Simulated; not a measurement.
SrTe:
```xyz
2
Lattice="0.0000 3.3593 3.3593 3.3593 0.0000 3.3593 3.3593 3.3593 0.0000" Properties=species:S:1:pos:R:3 pbc="T T T"
Sr     0.0000     0.0000     0.0000
Te     3.3593     3.3593     3.3593
```

Relaxed with PBE. Special points in fractions of this cell's reciprocal vectors: Γ (0.000, 0.000, 0.000); X (0.500, 0.000, 0.500); U (0.625, 0.250, 0.625); K (0.375, 0.375, 0.750); L (0.500, 0.500, 0.500); W (0.500, 0.250, 0.750).

Problem. List the band energies nearest the valence-band maximum at these points for the unnamed program at the PBE with spin–orbit coupling level (PAW).

Solution. In eV from the valence-band maximum; about four levels below and three above (degenerate sets whole), none deeper than 8.9 eV; points with the same levels are listed once.

```
k                    below                          above
-  -----------------------  -----------------------------
Γ      0.00 0.00 0.00 0.00  2.48 2.48 3.03 3.03 3.03 3.03
X  -1.20 -1.20 -0.75 -0.75            1.51 1.51 3.56 3.56
U  -1.83 -1.83 -1.13 -1.13            2.56 2.56 4.58 4.58
L  -1.51 -1.51 -1.12 -1.12            3.58 3.58 4.85 4.85
W  -1.65 -1.65 -1.57 -1.57            3.61 3.61 3.71 3.71
```

Space group Fm-3m (rock salt). The cell was relaxed with PBE under the symmetry of its start.

Potentials: the later of the program's two PAW sets.
